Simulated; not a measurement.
C:
```
C
1.0
    2.59235     0.00000     0.00000
   -1.29618     2.24504     0.00000
    0.00000     0.00000     2.78298
C
3
Cartesian
  1.29618   0.00000   0.00000
 -0.64809   1.12252   1.85532
  0.64809   1.12252   0.92766
```

Relaxed with PBEsol. Special points in fractions of this cell's reciprocal vectors: Γ (0.000, 0.000, 0.000); M (0.500, 0.000, 0.000); K (0.333, 0.333, 0.000); A (0.000, 0.000, 0.500); L (0.500, 0.000, 0.500); H (0.333, 0.333, 0.500).

Question: List the band energies nearest the valence-band maximum at these points for plane-wave PAW PBEsol.

Answer: In eV from the valence-band maximum; about four levels below and three above (degenerate sets whole), none deeper than 8.9 eV; … stands for higher levels left out; points with the same levels are listed once.

| k | below | above |
|---|---|---|
| Γ | -8.13 -8.13 -6.74 -1.96 -1.96 | 6.87 6.87 9.45 |
| M | -6.30 -5.79 -5.50 -4.32 | 1.77 4.14 8.17 |
| K | -5.19 -3.52 -3.52 | 4.87 5.04 5.04 |
| A | -3.23 -3.23 -1.65 0.00 | 4.88 4.88 … |
| L | -4.60 -3.47 | 2.58 4.01 10.26 |
| H | -8.27 -8.27 | 8.80 10.53 10.53 |

Space group P6_222. The start of the workflow was typed in or built on a structure type; neither database checked (COD, Materials Project) lists it. It is not the phase usual at ambient conditions (space group No. 194, 227). The cell was relaxed with PBEsol under the symmetry of its start; phonons on a q-mesh show no instability.

Potentials: the earlier of the program's two PAW sets. The files were generated under PBE; for other functionals the program regenerates the frozen cores, and for LDA and PBEsol the local potential too.
